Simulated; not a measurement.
Cs2PtC2:
```
Cs2PtC2
1.0
    5.68668     0.00000     0.00000
   -2.84334     4.92481     0.00000
    0.00000     0.00000     5.21952
Cs Pt C
2 1 2
Direct
  0.33333   0.66667   0.27514
  0.66667   0.33333   0.72486
  0.00000   0.00000   0.00000
  0.00000   0.00000   0.37880
  0.00000   0.00000   0.62120
```

Relaxed with r²SCAN. Independent-particle spectrum: no excitons, no local fields, no scissors shift; 0.1 eV broadening; ε₁ of the summed bands alone.

Q: Tabulate the dielectric function from r²SCAN in a plane-wave PAW code.

A: 

| E (eV) | ε₁ xx | ε₂ xx | ε₁ zz | ε₂ zz |
|---|---|---|---|---|
| 0.0 | 4.15 | 0.00 | 11.98 | 0.00 |
| 0.4 | 4.17 | 0.00 | 12.42 | 0.00 |
| 0.8 | 4.25 | 0.00 | 14.10 | 0.00 |
| 1.2 | 4.41 | 0.00 | 19.43 | 0.00 |
| 1.6 | 4.78 | 0.30 | 29.43 | 32.75 |
| 2.0 | 4.71 | 0.41 | -2.10 | 23.62 |
| 2.4 | 4.82 | 0.34 | -9.48 | 9.64 |
| 2.8 | 5.50 | 0.27 | -4.78 | 3.26 |
| 3.2 | 7.02 | 1.03 | -1.89 | 1.37 |
| 3.6 | 8.08 | 4.13 | 0.14 | 0.60 |
| 4.0 | 1.50 | 7.19 | 1.86 | 0.43 |
| 4.4 | 0.89 | 3.25 | 2.59 | 2.25 |
| 4.8 | 2.58 | 2.75 | 2.46 | 2.30 |
| 5.2 | 1.06 | 2.89 | 2.51 | 3.30 |
| 5.6 | 1.61 | 1.55 | 1.33 | 3.88 |
| 6.0 | 2.11 | 2.21 | 0.70 | 2.42 |
| 6.4 | 1.66 | 1.52 | 1.32 | 1.42 |
| 6.8 | 2.19 | 1.67 | 1.72 | 1.52 |
| 7.2 | 2.29 | 1.39 | 2.38 | 2.04 |
| 7.6 | 2.47 | 1.58 | 1.51 | 2.47 |
| 8.0 | 2.82 | 2.06 | 1.60 | 1.85 |
| 8.4 | 2.33 | 3.39 | 1.88 | 1.97 |
| 8.8 | 1.15 | 2.23 | 1.59 | 1.53 |
| 9.2 | 1.45 | 1.80 | 2.06 | 1.52 |
| 9.6 | 1.54 | 1.49 | 2.73 | 2.36 |
| 10.0 | 2.30 | 1.88 | 1.68 | 2.11 |
| 10.4 | 1.43 | 2.01 | 2.04 | 1.46 |
| 10.8 | 1.84 | 1.71 | 3.08 | 1.96 |
| 11.2 | 2.04 | 2.36 | 3.25 | 2.79 |
| 11.6 | 1.41 | 1.99 | 1.64 | 3.22 |
| 12.0 | 1.56 | 2.01 | 2.33 | 3.31 |

Q: From ε at 2.4 eV (xx: 4.82 + 0.34i), find n, k, the normal reflectivity and the absorption coefficient.

A: n = 2.20, k = 0.077, R = 14 %, α = 2kE/ħc = 19000 cm⁻¹.

With all bands, ε∞ without local fields is 4.31 (xx = yy), 12.1 (zz).

Space group P-3m1. The workflow started from a Materials Project entry (that database holds measured and hypothetical structures alike); the Crystallography Open Database files this formula in space group No. 164, but the cells were not matched. Its standing as an ambient phase is unchecked. Symmetry was held in the r²SCAN relaxation; its stability against distortions is not shown here. The run is not spin-polarised. Scalar-relativistic: spin–orbit coupling is off unless named, which matters more the heavier the elements.

Potentials: the later of the program's two PAW sets.
